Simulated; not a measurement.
Given:

A bilayer cut from bulk SnS$_{2}$ (CdI2 type), in the bulk's stacking and in-plane cell, with 15 Å of vacuum. The upper layer (atoms 4 to 6) slides over the lower.

```
CELL_PARAMETERS angstrom
      3.62607     0.00000     0.00000
      1.81304     3.14027     0.00000
      0.00000     0.00000    23.52040
ATOMIC_POSITIONS crystal
  S  0.66667 0.66667 0.31866
  Sn 0.00000 0.00000 0.38146
  S  0.33333 0.33333 0.44422
  S  0.66667 0.66667 0.55578
  Sn 0.00000 0.00000 0.61854
  S  0.33333 0.33333 0.68134
```

In-plane vectors a = (3.626, 0.000) Å, b = (1.813, 3.140) Å, area 11.39 Å². The shift is x·a + y·b, and the map repeats with period 1 in x and y. Atoms relax along the normal only. γ = [E(shift) − E(0)] / area.

Calculation: PBEsol-D3(BJ) (plane waves to 420 eV, PAW, scalar-relativistic). k mesh 11×11×1 (Γ-centred), Fermi-Dirac smearing 0.05 eV. E is the zero-smearing estimate. SnS2 was relaxed with its symmetry unable to fall. γ is measured from zero shift.

The scan covers x from 0.000 to 0.833 in 6 points and y from 0.000 to 0.833 in 6 points.

Problem. Where does the grid have local minima besides zero shift?

Solution. (x, y) = (2/6, 2/6) at 40 mJ/m².

Problem. Stepping between nearest grid points (6 neighbours each), what is the highest γ met on the easiest way from zero shift to the shift a?

Solution. 74 mJ/m².

Problem. Which grid point, or set of equal points, is the highest, and at what γ?

Solution. x = 0.667, y = 0.667 (193 mJ/m²).

Problem. Which atoms are eclipsed at x = 0.667, y = 0.667?

Solution. S above S, S above Sn, Sn above S.

(The slope of γ gives the shear force per area between the displaced halves; near zero shift its curvature is an elastic stiffness.)
